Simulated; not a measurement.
# Is this AlNi2 stable against decomposition?

Method: DFT PBE, scalar-relativistic, plane waves, PAW. Settings: cutoff 420 eV, Γ-centred meshes spaced at most about 0.3 Å⁻¹, and about 0.25 Å⁻¹ or finer for metals (2π included), Gaussian smearing. Spin is collinear in cells that carry moments; the others ran without spin or lost their moments.

Formation energies are uncorrected and refer to the elements' standard structures at the same level.

These are static total energies at zero pressure. A magnetic state wasn't ruled out in cells without spin, among them AlNi2 R3m. Another magnetic order may lie lower.

The competitors are the elements and 8 reference phases of this chemical system (from databases or known types: Al2Ni3, Al3Ni, Al3Ni2, Al3Ni5, Al4Ni3, AlNi, AlNi2, AlNi3), relaxed at the same level; other known phases may be missing.

The candidate was reached from: a relaxed cell, shaken at random and relaxed again.

```xyz
3
Lattice="1.3361 0.7714 5.8015 -1.3361 0.7714 5.8015 0.0000 -1.5428 5.8015" Properties=species:S:1:pos:R:3 pbc="T T T"
Al    0.0000    0.0000   17.4030
Ni    0.0000    0.0000    7.6947
Ni    0.0000    0.0000    3.8993
```

Question: Is it stable, and against what?

Answer: Not stable. Its formation energy is -0.260 eV/atom. The lowest competing mixture at this composition is this:

| phase | space group | source | share of atoms | ΔE_f (eV/atom) |
| --- | --- | --- | --- | --- |
| AlNi3 | Pm-3m (No. 221) | Materials Project | 0.3333 | -0.431 |
| Al3Ni5 | Cmmm (No. 65) | Materials Project | 0.6667 | -0.562 |

The mixture lies at -0.518 eV/atom, and the candidate lies 0.26 eV/atom above it. The candidate matches no cell in the subsets of the Crystallography Open Database and the Materials Project at hand. A phase this far over the hull is unlikely to be made. It has the 3R molybdenite type.
